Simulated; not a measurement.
Input file:

```yaml
crystal:
  lattice:
    - [2.1810781842, 1.4620794162, 3.9023595676]
    - [-2.3176601244, 1.3381016968, 4.020569198]
    - [-0.1756588247, -2.6199088233, 3.9023595676]
  atoms:
    - { symbol: Al, position: [-0.0028021766, 0.0123076504, -0.0174080977] }
    - { symbol: Al, position: [0.5174080977, 0.4876923496, 0.5028021766] }
    - { symbol: H, position: [0.8452547237, 0.6637698622, 0.2263947775] }
    - { symbol: H, position: [0.2736052225, 0.8362301378, 0.6547452763] }
    - { symbol: H, position: [0.1635659262, 0.3454797858, 0.76399941] }
    - { symbol: H, position: [0.73600059, 0.1545202142, 0.3364340738] }
    - { symbol: H, position: [0.3431714899, 0.75, 0.1568285101] }
basis:
  ecutwfc: 420
kpoints:
  mp_grid: { grid: [8, 8, 8] }
hamiltonian:
  xc: pbe
scf:
  occupations: { method: gaussian, width: 0.1 }
output:
  forces: true
  stress: true
  eigenvalues: true
relax:
  adjacent_minimum: "off"
  f_tol: 0.025
  max_steps: 70
  cell: { stress_tol: 0.12 }
```

Run as
```bash
dft run input.yaml --threads 2 --pin off --max-ram 5120MiB --backend cpu --events-out ev --progress --plain --runs-dir out
```

The calculation used DFT PBE, scalar-relativistic, plane waves, PAW.

From the run's log, abridged:

```
Pseudopotentials: kind: paw
Pseudopotential: Al, paw, valence charge 3, recommended cutoff 420 eV (normal)
Pseudopotential: H, paw, valence charge 1, recommended cutoff 420 eV (normal)
Functional definition: PBE
Crystal: 7 atoms, lattice volume = 71.167 Å³
Basis set: ecut = 420 eV, 1395 PW (Γ), exchange–correlation on 64×72×64 points (8 copies of the dense FFT grid, shifted against one another)
Bands: 13, of which v1, the nominal top of the filled ones, is band 6 counted from 1 (5 counted from 0)
Symmetry: 2 space group operations
Space group: C2 (ITA 5), of the structure as read, at distance tolerance 4.1e-5 Å
k-points: 150 of 512 (time reversal used)
Initial density: superposition of atomic densities (neutral atoms: chi_scale 0, normalization atom), corrected by the library's trained network
Initial wavefunctions: pseudopotential atomic-orbital guess
Functional: x = pbe(κ = 0.804, μ = 0.21951497), c = pbe(β = 0.06672455)
SCF iter   1: F=—  HF=-1153.387782 eV  |F-HF|=—  |Δ(HF+E_count)|=         —  Δρ=3.77e-3  dr2=1.09e-2  ethr=1.77e-3  ⟨swp⟩=6.2  Hψ=13670  notcnv=0  defer=5
SCF iter   2: F=—  HF=-1153.387339 eV  |F-HF|=—  |Δ(HF+E_count)|=   4.43e-4  Δρ=2.17e-3  dr2=4.21e-3  ethr=9.92e-5  ⟨swp⟩=1.0  Hψ=3150  notcnv=0  defer=7
SCF iter   3: F=—  HF=-1153.386928 eV  |F-HF|=—  |Δ(HF+E_count)|=   4.11e-4  Δρ=3.01e-4  dr2=7.93e-5  ethr=3.83e-5  ⟨swp⟩=2.1  Hψ=2381  notcnv=0  defer=7
SCF iter   4: F=—  HF=-1153.386935 eV  |F-HF|=—  |Δ(HF+E_count)|=   6.98e-6  Δρ=6.84e-5  dr2=4.26e-6  ethr=7.21e-7  ⟨swp⟩=2.1  Hψ=2469  notcnv=0  defer=7
SCF iter   5: F=—  HF=-1153.386939 eV  |F-HF|=—  |Δ(HF+E_count)|=   3.75e-6  Δρ=1.97e-5  dr2=4.61e-7  ethr=3.87e-8  ⟨swp⟩=2.6  Hψ=2464  notcnv=0  defer=7
SCF iter   6: F=-1153.386940 eV  HF=-1153.386940 eV  |F-HF|=2.17e-8  |Δ(HF+E_count)|=   5.90e-7  Δρ=4.03e-6  dr2=2.28e-8  ethr=9.09e-10  ⟨swp⟩=8.9  Hψ=10694  notcnv=0
SCF 1 converged in 6 iterations: F = -1153.386940 eV  dr2 = 2.28e-8
relax step   1: F+E_penalty+E_count = -1153.38693958 eV  Δ(F+E_penalty+E_count) = +0.000e0 eV  max|allowed force component| = 1.457e-2 eV/Å  Δτ_max = 0.0000 Å  P = +0.062 GPa  Ω = 71.167 Å³  (6 SCF iters, dr2 threshold 1.00e-7 eV, accepted)
Crystal: 7 atoms, lattice volume = 71.368 Å³
Basis set: ecut = 420 eV, 1391 PW (Γ), exchange–correlation on 64×72×64 points (8 copies of the dense FFT grid, shifted against one another)
Initial density: handed on by an earlier stage of this run
Initial wavefunctions: those handed on with the density
SCF iter   1: F=—  HF=-1153.387866 eV  |F-HF|=—  |Δ(HF+E_count)|=         —  Δρ=9.36e-4  dr2=4.28e-4  ethr=3.67e-6  ⟨swp⟩=2.9  Hψ=14394  notcnv=0
SCF iter   2: F=—  HF=-1153.387833 eV  |F-HF|=—  |Δ(HF+E_count)|=   3.32e-5  Δρ=5.33e-4  dr2=1.53e-4  ethr=3.67e-6  ⟨swp⟩=1.0  Hψ=1950  notcnv=0
SCF iter   3: F=—  HF=-1153.387807 eV  |F-HF|=—  |Δ(HF+E_count)|=   2.60e-5  Δρ=4.58e-5  dr2=1.45e-6  ethr=1.39e-6  ⟨swp⟩=1.9  Hψ=2515  notcnv=0
SCF iter   4: F=-1153.387808 eV  HF=-1153.387808 eV  |F-HF|=9.92e-8  |Δ(HF+E_count)|=   9.54e-7  Δρ=9.65e-6  dr2=9.94e-8  ethr=2.48e-9  ⟨swp⟩=5.8  Hψ=9432  notcnv=0
SCF 2 converged in 4 iterations: F = -1153.387808 eV  dr2 = 9.94e-8
relax step   2: F+E_penalty+E_count = -1153.38780822 eV  Δ(F+E_penalty+E_count) = -8.686e-4 eV  max|allowed force component| = 1.330e-2 eV/Å  Δτ_max = 0.0102 Å  P = +0.011 GPa  Ω = 71.368 Å³  energy of the carried Pulay correction = -2.176e-4 eV  (4 SCF iters, dr2 threshold 2.72e-7 eV, accepted)
Crystal: 7 atoms, lattice volume = 71.633 Å³
SCF iter   1: F=—  HF=-1153.388428 eV  |F-HF|=—  |Δ(HF+E_count)|=         —  Δρ=1.76e-3  dr2=1.38e-3  ethr=1.24e-5  ⟨swp⟩=1.1  Hψ=13366  notcnv=0
SCF iter   2: F=—  HF=-1153.388262 eV  |F-HF|=—  |Δ(HF+E_count)|=   1.66e-4  Δρ=9.91e-4  dr2=4.84e-4  ethr=1.24e-5  ⟨swp⟩=1.0  Hψ=1950  notcnv=0
SCF iter   3: F=—  HF=-1153.388163 eV  |F-HF|=—  |Δ(HF+E_count)|=   9.89e-5  Δρ=7.39e-5  dr2=3.37e-6  ethr=4.40e-6  ⟨swp⟩=1.3  Hψ=2127  notcnv=0
SCF iter   4: F=—  HF=-1153.388158 eV  |F-HF|=—  |Δ(HF+E_count)|=   5.14e-6  Δρ=1.48e-5  dr2=2.35e-7  ethr=3.06e-8  ⟨swp⟩=2.2  Hψ=2784  notcnv=0
SCF iter   5: F=—  HF=-1153.388158 eV  |F-HF|=—  |Δ(HF+E_count)|=   1.53e-7  Δρ=4.12e-6  dr2=1.99e-8  ethr=2.13e-9  ⟨swp⟩=2.3  Hψ=2757  notcnv=0
SCF iter   6: F=—  HF=-1153.388158 eV  |F-HF|=—  |Δ(HF+E_count)|=   3.40e-8  Δρ=1.10e-6  dr2=1.61e-9  ethr=1.81e-10  ⟨swp⟩=2.0  Hψ=2772  notcnv=0
SCF iter   7: F=-1153.388158 eV  HF=-1153.388158 eV  |F-HF|=1.16e-10  |Δ(HF+E_count)|=   2.84e-9  Δρ=2.89e-7  dr2=1.42e-10  ethr=3.67e-12  ⟨swp⟩=4.5  Hψ=5154  notcnv=0
SCF 3 converged in 7 iterations: F = -1153.388158 eV  dr2 = 1.42e-10
relax step   3: F+E_penalty+E_count = -1153.38815791 eV  Δ(F+E_penalty+E_count) = -3.497e-4 eV  max|allowed force component| = 1.845e-2 eV/Å  Δτ_max = 0.0150 Å  P = -0.028 GPa  Ω = 71.633 Å³  energy of the carried Pulay correction = -5.042e-4 eV  (7 SCF iters, accepted)
Crystal: 7 atoms, lattice volume = 72.139 Å³
Basis set: ecut = 420 eV, 1399 PW (Γ), exchange–correlation on 64×72×64 points (8 copies of the dense FFT grid, shifted against one another)
SCF iter   1: F=—  HF=-1153.389451 eV  |F-HF|=—  |Δ(HF+E_count)|=         —  Δρ=3.58e-3  dr2=5.70e-3  ethr=5.09e-5  ⟨swp⟩=1.0  Hψ=13572  notcnv=0
SCF iter   2: F=—  HF=-1153.388733 eV  |F-HF|=—  |Δ(HF+E_count)|=   7.18e-4  Δρ=2.02e-3  dr2=1.99e-3  ethr=5.09e-5  ⟨swp⟩=1.0  Hψ=1950  notcnv=0
SCF iter   3: F=—  HF=-1153.388307 eV  |F-HF|=—  |Δ(HF+E_count)|=   4.26e-4  Δρ=1.44e-4  dr2=1.04e-5  ethr=1.81e-5  ⟨swp⟩=1.1  Hψ=2035  notcnv=0
SCF iter   4: F=—  HF=-1153.388313 eV  |F-HF|=—  |Δ(HF+E_count)|=   5.23e-6  Δρ=2.76e-5  dr2=7.19e-7  ethr=9.46e-8  ⟨swp⟩=2.0  Hψ=2771  notcnv=0
SCF iter   5: F=—  HF=-1153.388314 eV  |F-HF|=—  |Δ(HF+E_count)|=   1.17e-6  Δρ=7.78e-6  dr2=8.06e-8  ethr=6.54e-9  ⟨swp⟩=2.2  Hψ=2750  notcnv=0
SCF iter   6: F=—  HF=-1153.388314 eV  |F-HF|=—  |Δ(HF+E_count)|=   1.17e-7  Δρ=2.41e-6  dr2=8.96e-9  ethr=7.33e-10  ⟨swp⟩=2.1  Hψ=2767  notcnv=0
SCF iter   7: F=—  HF=-1153.388314 eV  |F-HF|=—  |Δ(HF+E_count)|=   1.48e-8  Δρ=5.92e-7  dr2=5.45e-10  ethr=8.15e-11  ⟨swp⟩=2.0  Hψ=2780  notcnv=0
SCF iter   8: F=-1153.388314 eV  HF=-1153.388314 eV  |F-HF|=4.52e-11  |Δ(HF+E_count)|=  6.44e-10  Δρ=1.59e-7  dr2=3.99e-11  ethr=3.67e-12  ⟨swp⟩=4.0  Hψ=5055  notcnv=0
SCF 4 converged in 8 iterations: F = -1153.388314 eV  dr2 = 3.99e-11
relax step   4: F+E_penalty+E_count = -1153.38831392 eV  Δ(F+E_penalty+E_count) = -1.560e-4 eV  max|allowed force component| = 1.134e-2 eV/Å  Δτ_max = 0.0372 Å  P = -0.068 GPa  Ω = 72.139 Å³  energy of the carried Pulay correction = -1.046e-3 eV  (8 SCF iters, accepted)
Crystal: 7 atoms, lattice volume = 72.279 Å³
Basis set: ecut = 420 eV, 1403 PW (Γ), exchange–correlation on 64×72×64 points (8 copies of the dense FFT grid, shifted against one another)
SCF iter   1: F=—  HF=-1153.389521 eV  |F-HF|=—  |Δ(HF+E_count)|=         —  Δρ=4.22e-3  dr2=8.03e-3  ethr=7.12e-5  ⟨swp⟩=1.1  Hψ=13596  notcnv=0
SCF iter   2: F=—  HF=-1153.388519 eV  |F-HF|=—  |Δ(HF+E_count)|=   1.00e-3  Δρ=2.40e-3  dr2=2.88e-3  ethr=7.12e-5  ⟨swp⟩=1.0  Hψ=1950  notcnv=0
SCF iter   3: F=—  HF=-1153.387847 eV  |F-HF|=—  |Δ(HF+E_count)|=   6.71e-4  Δρ=1.83e-4  dr2=1.84e-5  ethr=2.62e-5  ⟨swp⟩=1.0  Hψ=1968  notcnv=0
SCF iter   4: F=—  HF=-1153.387862 eV  |F-HF|=—  |Δ(HF+E_count)|=   1.40e-5  Δρ=3.41e-5  dr2=1.17e-6  ethr=1.67e-7  ⟨swp⟩=2.0  Hψ=2784  notcnv=0
SCF iter   5: F=—  HF=-1153.387863 eV  |F-HF|=—  |Δ(HF+E_count)|=   1.64e-6  Δρ=1.09e-5  dr2=1.50e-7  ethr=1.06e-8  ⟨swp⟩=2.2  Hψ=2752  notcnv=0
SCF iter   6: F=-1153.387863 eV  HF=-1153.387863 eV  |F-HF|=1.46e-8  |Δ(HF+E_count)|=   2.68e-7  Δρ=2.71e-6  dr2=9.99e-9  ethr=6.61e-10  ⟨swp⟩=5.2  Hψ=9185  notcnv=0
SCF 5 converged in 6 iterations: F = -1153.387863 eV  dr2 = 9.99e-9
relax step   5: F+E_penalty+E_count = -1153.38786344 eV  Δ(F+E_penalty+E_count) = +4.505e-4 eV  max|allowed force component| = 3.824e-2 eV/Å  Δτ_max = 0.0388 Å  P = +0.015 GPa  Ω = 72.279 Å³  energy of the carried Pulay correction = -1.195e-3 eV  (6 SCF iters, dr2 threshold 7.27e-8 eV, rejected (line search))
Crystal: 7 atoms, lattice volume = 72.142 Å³
SCF iter   1: F=—  HF=-1153.389307 eV  |F-HF|=—  |Δ(HF+E_count)|=         —  Δρ=2.73e-3  dr2=3.50e-3  ethr=3.10e-5  ⟨swp⟩=1.0  Hψ=13495  notcnv=0
SCF iter   2: F=—  HF=-1153.388856 eV  |F-HF|=—  |Δ(HF+E_count)|=   4.51e-4  Δρ=1.54e-3  dr2=1.26e-3  ethr=3.10e-5  ⟨swp⟩=1.0  Hψ=1950  notcnv=0
SCF iter   3: F=—  HF=-1153.388551 eV  |F-HF|=—  |Δ(HF+E_count)|=   3.05e-4  Δρ=1.24e-4  dr2=8.37e-6  ethr=1.14e-5  ⟨swp⟩=1.7  Hψ=2350  notcnv=0
SCF iter   4: F=—  HF=-1153.388551 eV  |F-HF|=—  |Δ(HF+E_count)|=   5.65e-7  Δρ=2.13e-5  dr2=6.59e-7  ethr=7.61e-8  ⟨swp⟩=2.4  Hψ=2779  notcnv=0
SCF iter   5: F=—  HF=-1153.388551 eV  |F-HF|=—  |Δ(HF+E_count)|=   4.84e-7  Δρ=6.73e-6  dr2=4.93e-8  ethr=5.99e-9  ⟨swp⟩=2.4  Hψ=2761  notcnv=0
SCF iter   6: F=—  HF=-1153.388551 eV  |F-HF|=—  |Δ(HF+E_count)|=   9.59e-8  Δρ=1.40e-6  dr2=2.74e-9  ethr=4.49e-10  ⟨swp⟩=2.0  Hψ=2781  notcnv=0
SCF iter   7: F=-1153.388551 eV  HF=-1153.388551 eV  |F-HF|=3.48e-10  |Δ(HF+E_count)|=   4.66e-9  Δρ=4.46e-7  dr2=3.46e-10  ethr=3.67e-12  ⟨swp⟩=4.7  Hψ=5225  notcnv=0
SCF 6 converged in 7 iterations: F = -1153.388551 eV  dr2 = 3.46e-10
relax step   6: F+E_penalty+E_count = -1153.38855146 eV  Δ(F+E_penalty+E_count) = -2.375e-4 eV  max|allowed force component| = 3.740e-3 eV/Å  Δτ_max = 0.0193 Å  P = +0.009 GPa  Ω = 72.142 Å³  energy of the carried Pulay correction = -1.049e-3 eV  (7 SCF iters, accepted)
Initial wavefunctions: pseudopotential atomic-orbital guess (no wavefunctions were taken with the density)
SCF iter   1: F=—  HF=-1153.389281 eV  |F-HF|=—  |Δ(HF+E_count)|=         —  Δρ=1.65e-4  dr2=6.54e-7  ethr=8.79e-8  ⟨swp⟩=3.1  Hψ=18699  notcnv=0
SCF iter   2: F=—  HF=-1153.389643 eV  |F-HF|=—  |Δ(HF+E_count)|=   3.62e-4  Δρ=8.35e-5  dr2=1.66e-7  ethr=5.95e-9  ⟨swp⟩=2.2  Hψ=2735  notcnv=0
SCF iter   3: F=—  HF=-1153.389769 eV  |F-HF|=—  |Δ(HF+E_count)|=   1.26e-4  Δρ=1.49e-6  dr2=2.25e-10  ethr=3.67e-12  ⟨swp⟩=4.5  Hψ=9287  notcnv=0
SCF iter   4: F=-1153.389769 eV  HF=-1153.389769 eV  |F-HF|=1.34e-9  |Δ(HF+E_count)|=   7.56e-9  Δρ=3.20e-7  dr2=3.31e-11  ethr=2.05e-12  ⟨swp⟩=1.7  Hψ=5513  notcnv=0
SCF 7 converged in 4 iterations: F = -1153.389769 eV  dr2 = 3.31e-11
SCF converged after 4 iterations
Free energy (F): -1153.389769 eV
Harris-Foulkes:  -1153.389769 eV  (|F-HF|=1.34e-9)
Internal energy: -1153.384812 eV  (E = F + TS)
E sigma→0 (E₀):  -1153.387290 eV
Entropy (-TS):   -0.004956 eV (-0.708 meV/atom)
Fermi energy:    2.661985 eV
--- Per-component energies (eV) ---
  E_band       = -26.451258
  E_kinetic    = 114.990942
  E_local      = -94.919848  (includes V_loc(G=0)·N_el)
  E_nonlocal   = 27.583446
  E_hartree    = 25.755882
  E_xc         = -123.746383
  E_vxc        = -115.032327  (∫ρ·V_xc dr)
  E_paw        = -937.291772  (= ΣΔE_a)
  E_vpaw       = -10.578841  (= ΣTr[D̂ρ^β])
  E_aug_tail   = -0.006421  (compensation charges beyond the density's cutoff)
  E_ewald      = -165.750659
  E_smearing   = -0.004956  (= −TS)
--- Forces (eV/Å), atoms counted from 1 ---
  atom   1  Al     0.00274057     0.00052571     0.00122041
  atom   2  Al    -0.00091500     0.00263626    -0.00122041
  atom   3  H     -0.00142179    -0.00055529    -0.00371795
  atom   4  H      0.00023000    -0.00150895     0.00371795
  atom   5  H      0.00261542    -0.00262709     0.00127384
  atom   6  H     -0.00358283     0.00095147    -0.00127384
  atom   7  H      0.00033421     0.00057887     0.00000000
--- Stress (GPa, compression-positive) ---
        0.023988       0.002581      -0.003152
        0.002581       0.026969       0.001820
       -0.003145       0.001816       0.022464
  P = ⅓ Tr σ = 0.0245 GPa (0.245 kbar)
--- Band table (eV; the first three rows and the last of 150) ---
  k-point 0: bands = ["-7.5341", "-1.6333", "-1.5215", "-0.7832", "0.4497", "2.5440", "4.6478", "6.3669", "6.4075", "6.8535", "7.2425", "7.4490", "8.4109"]
  k-point 1: bands = ["-7.3983", "-1.9605", "-1.6088", "-0.9011", "0.2769", "2.8972", "4.2811", "6.3516", "6.5545", "7.0695", "7.2481", "7.8961", "8.8631"]
  k-point 2: bands = ["-6.9961", "-3.0388", "-1.5261", "-0.9588", "-0.1352", "3.0083", "4.1507", "5.9795", "6.9841", "7.5283", "7.8209", "9.1560", "10.2412"]
  k-point 149: bands = ["-5.8207", "-5.1092", "-1.0321", "-0.9672", "-0.7794", "2.5846", "5.1306", "5.1762", "8.8602", "9.2497", "9.9967", "10.1668", "10.4588"]
--- Relaxed structure (6 steps of the walk, 5 accepted, 1 SCFs on fresh bases) ---
  F+E_penalty+E_count = -1153.38976862 eV   max|allowed force component| = 3.718e-3 eV/Å   (the final SCF, on the basis selected at the relaxed cell)
  cell:  # Å, volume = 72.1418 Å³
    - [2.20459873, 1.47454419, 3.86021764]
    - [-2.35468632, 1.35947878, 3.98014084]
    - [-0.17469336, -2.64651060, 3.86021764]
  atoms:
    - { symbol: Al, position: [-0.00171733, 0.01283205, -0.02089977] }
    - { symbol: Al, position: [0.52089977, 0.48716794, 0.50171733] }
    - { symbol: H, position: [0.83723045, 0.67405976, 0.21835851] }
    - { symbol: H, position: [0.28164148, 0.82594023, 0.66276954] }
    - { symbol: H, position: [0.17671327, 0.33418919, 0.76633872] }
    - { symbol: H, position: [0.73366127, 0.16581080, 0.32328672] }
    - { symbol: H, position: [0.32777493, 0.75, 0.17222506] }
```

The relaxation met its thresholds.

It took 32 s on 2 threads of Intel(R) Xeon(R) Platinum 8488C (Sapphire Rapids) (shared host), peak memory 0.56 GiB.